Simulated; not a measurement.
Space group P6₂22 (No. 180); a = b = 2.595 Å, c = 5.799 Å, α = β = 90.00°, γ = 120.00°

| atom | site | symmetry | x | y | z |
|---|---|---|---|---|---|
| B | 3d | 222 | 0.5000 | 0.0000 | 0.5000 |
| N | 3c | 222 | 0.5000 | 0.0000 | 0.0000 |

### Question
Compute the powder pattern for Cu Kα radiation (λ = 1.54184 Å).

### Answer
Simulated powder pattern, Cu Kα, λ = 1.54184 Å (kinematic, ideal powder, no thermal factors, no anomalous dispersion; the 30 strongest lines at most, above 1 %, up to 2θ = 90°):

| 2θ (°) | d (Å) | I/Imax (%) | hkl |
|---|---|---|---|
| 40.12 | 2.247 | 33 | (1 0 -1 0) |
| 43.17 | 2.096 | 13 | (1 0 -1 1) |
| 47.01 | 1.933 | 3.4 | (0003) |
| 51.44 | 1.776 | 100 | (1 0 -1 2) |
| 72.90 | 1.298 | 3.4 | (1 1 -2 0) |
| 78.51 | 1.218 | 22 | (1 0 -1 4) |
| 81.22 | 1.184 | 20 | (1 1 -2 2) |
| 86.63 | 1.124 | 19 | (2 0 -2 0) |

The structure was relaxed: PBE+D3(BJ), not spin-polarised. The cell is a decorated prototype, which may or may not be a known phase. Analysis: spglib and pymatgen, 0.01 Å.
